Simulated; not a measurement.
YAs4Si2:
```
CELL_PARAMETERS angstrom
      3.78653     0.00000     0.00000
     -1.89326     3.27923     0.00000
      0.00000     0.00000    47.00000
ATOMIC_POSITIONS crystal
  As 0.33333 0.66667 0.39167
  Si 0.66667 0.33333 0.41366
  As 0.66667 0.33333 0.46252
  Y  0.00000 0.00000 0.50000
  As 0.33333 0.66667 0.53748
  Si 0.33333 0.66667 0.58634
  As 0.66667 0.33333 0.60833
```
The layer is periodic in x and y and isolated along z.

Relaxed with r²SCAN+D4.

Task: Tabulate the total density of states from r²SCAN+D4 (plane waves, PAW).

Result: States/eV per cell of 7 atoms, means over 0.25 eV bins, energy of the bin centre from the Fermi level.

| E (eV) | total |
|---|---|
| -7.85 | 1.69 |
| -7.60 | 3.61 |
| -7.35 | 1.77 |
| -7.10 | 1.34 |
| -6.85 | 1.15 |
| -6.60 | 1.07 |
| -6.35 | 1.12 |
| -6.10 | 2.30 |
| -5.85 | 0.46 |
| -5.60 | 0.57 |
| -5.35 | 0.91 |
| -5.10 | 0.00 |
| -4.85 | 0.71 |
| -4.60 | 1.06 |
| -4.35 | 3.91 |
| -4.10 | 2.79 |
| -3.85 | 4.87 |
| -3.60 | 4.78 |
| -3.35 | 4.76 |
| -3.10 | 4.40 |
| -2.85 | 5.64 |
| -2.60 | 3.57 |
| -2.35 | 3.38 |
| -2.10 | 3.32 |
| -1.85 | 2.10 |
| -1.60 | 7.42 |
| -1.35 | 4.50 |
| -1.10 | 7.52 |
| -0.85 | 4.44 |
| -0.60 | 4.10 |
| -0.35 | 1.61 |
| -0.10 | 1.24 |
| 0.15 | 1.67 |
| 0.40 | 0.94 |
| 0.65 | 0.61 |
| 0.90 | 1.26 |
| 1.15 | 1.27 |
| 1.40 | 1.45 |
| 1.65 | 3.21 |
| 1.90 | 2.45 |
| 2.15 | 2.41 |
| 2.40 | 4.76 |
| 2.65 | 5.60 |
| 2.90 | 4.05 |
| 3.15 | 3.85 |
| 3.40 | 3.92 |
| 3.65 | 3.70 |
| 3.90 | 5.10 |
| 4.15 | 5.36 |
| 4.40 | 6.18 |
| 4.65 | 3.95 |

Space group P-3m1 (MA2Z4 (octahedral core, outer Z over the far inner Z)-type). The layer was typed in or built on a layer type; whether it exists free-standing was not checked. Symmetry was held in the r²SCAN+D4 relaxation; its stability against distortions is not shown here. The workflow began spin-polarised and lost its moments. Scalar-relativistic: spin–orbit coupling is off unless named, which matters more the heavier the elements.

Potentials: the later of the program's two PAW sets.
